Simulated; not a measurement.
Bi2HSe3:
```
CELL_PARAMETERS angstrom
      2.24824     1.29802     9.15709
     -2.24824     1.29802     9.15709
      0.00000    -2.59604     9.15709
ATOMIC_POSITIONS crystal
  Se 0.99446 0.99446 0.99446
  Bi 0.60756 0.60756 0.60756
  Bi 0.39704 0.39704 0.39704
  Se 0.22201 0.22201 0.22201
  Se 0.77627 0.77627 0.77627
  H  0.16832 0.16832 0.16832
```

Relaxed with r²SCAN+D4. Special points in fractions of this cell's reciprocal vectors: Γ (0.000, 0.000, 0.000); T (0.500, 0.500, 0.500); H2 (0.820, 0.180, 0.500); H0 (0.500, -0.180, 0.180); L (0.500, 0.000, 0.000); S0 (0.340, -0.340, 0.000); S2 (0.660, 0.000, 0.340); F (0.500, 0.000, 0.500).

Q: List the band energies nearest the Fermi level at these points for plane-wave PAW r²SCAN+D4.

A: In eV from the Fermi level; about four levels below and three above (degenerate sets whole), none deeper than 8.9 eV; points with the same levels are listed once.

```
k                           below           above
--  -----------------------------  --------------
Γ   -2.98 -2.98 -2.81 -2.15 -1.21  0.01 0.01 0.54
T   -3.11 -3.11 -2.81 -2.07 -1.29  0.21 0.21 0.47
H2        -3.53 -2.68 -2.42 -1.77  0.98 1.48 1.72
L         -2.85 -2.59 -2.08 -0.38  1.36 1.74 2.39
S0        -3.54 -2.59 -2.53 -1.81  1.02 1.49 1.72
F         -3.75 -2.84 -2.79 -1.87  0.07 1.23 1.76
```

Space group R3m. The start of the workflow was typed in or built on a structure type; neither database checked (COD, Materials Project) lists it. Whether it is the stable phase at ambient conditions was not checked. Symmetry was held in the r²SCAN+D4 relaxation; whether a distortion lowers the energy is not shown. With an odd number of electrons in the cell and no spin polarisation, the count alone makes it a metal. Scalar-relativistic: spin–orbit coupling is off unless named, which matters more the heavier the elements.

Potentials: the earlier of the program's two PAW sets. The files were generated under PBE; for other functionals the program regenerates the frozen cores, and for LDA and PBEsol the local potential too.
